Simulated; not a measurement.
YGe:
```cif
data_Ge2Y2
_chemical_formula_sum 'Ge2 Y2'
_space_group_name_H-M_alt 'P 1'
_space_group_IT_number 1
_cell_length_a 5.79251
_cell_length_b 5.79251
_cell_length_c 3.96330
_cell_angle_alpha 90.000
_cell_angle_beta 90.000
_cell_angle_gamma 136.450
loop_
_space_group_symop_operation_xyz
  'x, y, z'
loop_
_atom_site_label
_atom_site_type_symbol
_atom_site_fract_x
_atom_site_fract_y
_atom_site_fract_z
_atom_site_occupancy
Ge1 Ge 0.58504 0.41496 0.75000 1
Ge2 Ge 0.41496 0.58504 0.25000 1
Y1 Y 0.86163 0.13837 0.75000 1
Y2 Y 0.13837 0.86163 0.25000 1
```

Relaxed with PBE.

Question: Which orbitals make up the states near the Fermi level in PBE in a plane-wave PAW code?

Answer: Within 0.5 eV of the Fermi level: Y 4d 73 %, Ge 4p 21 %. Projections are on Löwdin-orthogonalised atomic valence shells; empty p or d shells of many metals are not among them.

Question: Tabulate the density of states.

Answer: States/eV per cell of 4 atoms, in 0.25 eV bins, energy from the Fermi level.

```csv
E (eV),total,Y 4d,Ge 4p,Ge 4s
-7.85,0.66,0.13,0.07,0.43
-7.60,0.75,0.14,0.08,0.50
-7.35,1.45,0.22,0.17,0.90
-7.10,1.95,0.38,0.22,1.18
-6.85,1.16,0.22,0.14,0.71
-6.60,0.74,0.10,0.11,0.48
-6.35,0.18,0.02,0.03,0.12
-6.10,0.00,0.00,0.00,0.00
-5.85,0.00,0.00,0.00,0.00
-5.60,0.00,0.00,0.00,0.00
-5.35,0.00,0.00,0.00,0.00
-5.10,0.00,0.00,0.00,0.00
-4.85,0.00,0.00,0.00,0.00
-4.60,0.13,0.02,0.08,0.00
-4.35,0.62,0.11,0.37,0.02
-4.10,1.04,0.18,0.62,0.03
-3.85,1.34,0.25,0.82,0.04
-3.60,2.02,0.39,1.27,0.06
-3.35,2.09,0.45,1.32,0.07
-3.10,1.99,0.43,1.30,0.07
-2.85,2.71,0.62,1.76,0.08
-2.60,2.04,0.55,1.24,0.07
-2.35,3.03,0.79,1.96,0.08
-2.10,4.48,1.33,2.86,0.08
-1.85,5.29,1.75,3.25,0.07
-1.60,2.05,0.85,1.13,0.01
-1.35,1.08,0.54,0.50,0.01
-1.10,1.11,0.64,0.40,0.02
-0.85,1.96,1.31,0.52,0.03
-0.60,2.76,1.91,0.66,0.03
-0.35,2.40,1.73,0.54,0.02
-0.10,2.03,1.50,0.42,0.02
0.15,2.14,1.59,0.43,0.02
0.40,1.94,1.44,0.34,0.05
0.65,1.63,1.17,0.27,0.07
0.90,2.10,1.49,0.35,0.10
1.15,2.09,1.45,0.39,0.10
1.40,1.83,1.22,0.37,0.12
1.65,2.25,1.52,0.44,0.12
1.90,3.00,2.05,0.51,0.18
2.15,3.74,2.47,0.64,0.26
2.40,4.28,2.76,0.69,0.35
2.65,4.57,3.04,0.64,0.39
2.90,3.48,2.51,0.41,0.25
```

Space group Cmcm. A made-up cell: these elements were put on the sites of a structure type; the Crystallography Open Database copy checked does not list it. Whether it is the stable phase at ambient conditions was not checked. Symmetry was held in the PBE relaxation; its stability against distortions is not shown here. The run is not spin-polarised. The volume moved by -16 % from the start of the relaxation. Scalar-relativistic: spin–orbit coupling is off unless named, which matters more the heavier the elements.

Potentials: the later of the program's two PAW sets.
